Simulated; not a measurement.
A generated cell, not matched to a known phase here, of Ga₃P₂N: P3m1 (No. 156), hP6; a = b = 3.688 Å, c = 9.052 Å, α = β = 90.00°, γ = 120.00°; N 1a (0.000, 0.000, 0.753); P 1b (0.333, 0.667, 0.430); P 1c (0.667, 0.333, 0.072); Ga 1a (0.000, 0.000, 0.971); Ga 1b (0.333, 0.667, 0.693); Ga 1c (0.667, 0.333, 0.332). Computed with PBE (plane waves to 420 eV, PAW, scalar-relativistic). Element references, the lowest calculated here: P (Cmce), Ga (Cmce), N (Pa-3); gases are represented by their molecular solids.

Task: Predict the formation energy of this P3m1 form of Ga3P2N from the elements from PBE.

Result: -0.22 eV/atom.

A lower structure of this composition may exist.

Static energies, no anion corrections, no zero-point energy. Values are rounded to 0.01 eV/atom. Not shown to be the ambient phase of their composition (a lower form may be missing, and a cell relaxed within its start's symmetry can be a saddle point): Ga3P2N (P3m1). The compounds carry no spin polarisation.
